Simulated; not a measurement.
CaF2: rattling a relaxed structure

The structure comes from a generated guess, relaxed at this level; another structure or a mixture of phases may lie lower.

Method: DFT PBE, scalar-relativistic, plane waves, PAW. Cutoff 420 eV; k points 6×6×6 on the computed 6-atom cell (Γ-centred); Gaussian smearing, width 0.02 eV; no spin polarisation.

The cell below (6 atoms, space group P4_2/mnm (No. 136)) is relaxed within its symmetry.

```
Ca F
1.0
     5.23784    0.00000    0.00000
     0.00000    5.23784    0.00000
     0.00000    0.00000    3.58342
Ca F
2 4
Direct
  0.00000 0.00000 0.00000
  0.50000 0.50000 0.50000
  0.30717 0.30717 0.00000
  0.19283 0.80717 0.50000
  0.69283 0.69283 0.00000
  0.80717 0.19283 0.50000
```

For the test a repeat of it with 12 atoms (edges 3.58, 5.24, 10.48 Å) was strained at random (σ = 1.5 % a component), the atoms were moved at random (σ = 0.05 Å), and all was relaxed again on a coarse 4×4×2 mesh (in the run’s order of axes) with 0.10 eV smearing, with no symmetry imposed.

**Question.** Does it come back?

**Answer.** It returns, within 1 meV/atom of the unmoved cell on that mesh and with the same symmetry when read at 0.1 Å (P2_1/c at 0.01 Å, so small strains and shifts remain). No instability shows in this cell; modes of other wave vectors, which need another repeat, aren't tested.

Wall times, where recorded: PBE single point (12 atoms), 12 s; PBE cell relaxation (2 runs, 6 to 12 atoms), 21 s to 2.1 min each. They ran on one thread of Intel Xeon at 2.7 GHz. Launch command: `dft run input.yaml --threads 1 --pin off --max-ram 2560MiB --backend cpu --events-out ev --progress --plain --runs-dir out`. Each time covers all that its run computed. The hosts were shared with other jobs. The program was a development build.
